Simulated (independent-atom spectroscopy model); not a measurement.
BaZn₅: electron backscattering and penetration

Material: BaZn₅, density 6.494 g/cm³ (from a DFT-relaxed cell). Simulated by single-scattering Monte Carlo in a thick homogeneous target (6000 tracks per energy, so values carry statistical noise): Dirac partial-wave elastic cross sections of free atoms and continuous slowing down by the Joy-Luo formula, without straggling or secondary electrons. Tracks are followed down to 3 % of the beam energy or 100 eV, whichever is larger.

Input settings:

```yaml
task: "sem"
elements: ["Ba", "Zn"]
counts: [1, 5]
density: 6.494   # g/cm^3
beam_energy: [3, 10, 30]   # keV
tilt: 0   # deg
```

Beam tilt 0° from the normal.

```
beam (keV)  backscatter coefficient  mean exit energy / beam energy  depth holding 99 % of tracks (nm)  median deposition depth (nm)  radius holding 90 % of exits (nm)
         3                     0.34                            0.70                                 74                            22                                 36
        10                     0.33                            0.71                                460                           140                                250
        30                     0.34                            0.72                               2800                           850                               1500
```

Run: 1.5 s of CPU time on 1 thread of Intel(R) Xeon(R) Processor @ 2.60GHz (shared host), peak memory 0.87 GiB.
